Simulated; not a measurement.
A starting guess for Zr:

```xyz
2
Lattice="3.2300 0.0000 0.0000 -1.6150 2.7973 0.0000 0.0000 0.0000 5.1454" Properties=species:S:1:pos:R:3 pbc="T T T"
Zr     0.0000     1.8648     3.8590
Zr     1.6150     0.9324     1.2863
```

Problem. What pressure does PBE+D3(BJ) in a plane-wave PAW code find here?

Solution. -3.2 GPa.

Problem. Cell and atoms are relaxed under the start's symmetry. What changes?

Solution. The volume shrinks by 3.4 % and the energy changes by -8 meV/atom; space group P6_3/mmc. Structure at the end of this first relaxation, on a 12×12×7 k-mesh:
```xyz
2
Lattice="3.1823 0.0000 0.0000 -1.5912 2.7560 0.0000 0.0000 0.0000 5.1202" Properties=species:S:1:pos:R:3 pbc="T T T"
Zr     0.0000     1.8373     3.8402
Zr     1.5912     0.9187     1.2801
```

The PBE+D3(BJ) relaxation kept the symmetry of its start. The run is not spin-polarised. The pairwise dispersion correction was not fitted to metals.

Potentials: the later of the program's two PAW sets.
